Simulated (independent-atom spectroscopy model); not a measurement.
Calculated for a thin film: kinematic factor at the mean atomic weight, Rutherford cross section in the laboratory frame with L'Ecuyer screening, area = atoms × cross section. Energy loss, isotope splitting and nuclear resonances are left out, resolution is ideal, and atoms about as light as the ion give no peak. Conditions: 1 MeV ⁴He ions, scattering angle 120°.

Question: Which composition gives this spectrum?

```csv
energy (keV),relative intensity
815,5.7
904,9.6
929,100.0
```

In this model the signal per atom, relative to the largest, is 0.170 for the peak at 815, 0.578 for the peak at 904, 1.00 for the peak at 929.

A. Dy₁₂Co₅Sn
B. Dy₆Co₂Sn
C. Dy₃Co₈Sn₄
D. Dy₄CoSn₈

Answer: B. Assignments: 815 Co, 904 Sn, 929 Dy. Intensity over signal per atom gives Co 5.7/0.170 ≈ 33, Sn 9.6/0.578 ≈ 17, Dy 100.0/1.00 ≈ 100, in the ratio 2 : 1 : 6.
